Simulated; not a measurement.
Here is the system:

GdMg:
```xyz
2
Lattice="3.8347 0.0000 0.0000 0.0000 3.8347 0.0000 0.0000 0.0000 3.8347" Properties=species:S:1:pos:R:3 pbc="T T T"
Mg     1.9173     1.9173     1.9173
Gd     0.0000     0.0000     0.0000
```
The run is spin-polarised.

This is the r²SCAN-relaxed structure.

**Question.** All from r²SCAN in a plane-wave PAW code, unless another level is named. Give the Bader charges.

**Answer.** Mg -0.59, Gd +0.59 e.

Space group Pm-3m (CsCl type). The workflow started from an entry of the Crystallography Open Database (COD). Its standing as an ambient phase is unchecked. Symmetry was held in the r²SCAN relaxation; whether a distortion lowers the energy is not shown. The final state is ferromagnetic, chosen from 3 collinear starts compared on coarse meshes (ties went to the first, and starts can fall back to one state), not a proven ground state. The 4f shell is in the valence, and the state reached may lie above the lowest one. Other orbital occupations within this spin state were not tried. No Hubbard U is applied. Spin–orbit coupling is left out wherever it is not named.

Potentials: the later of the program's two PAW sets.
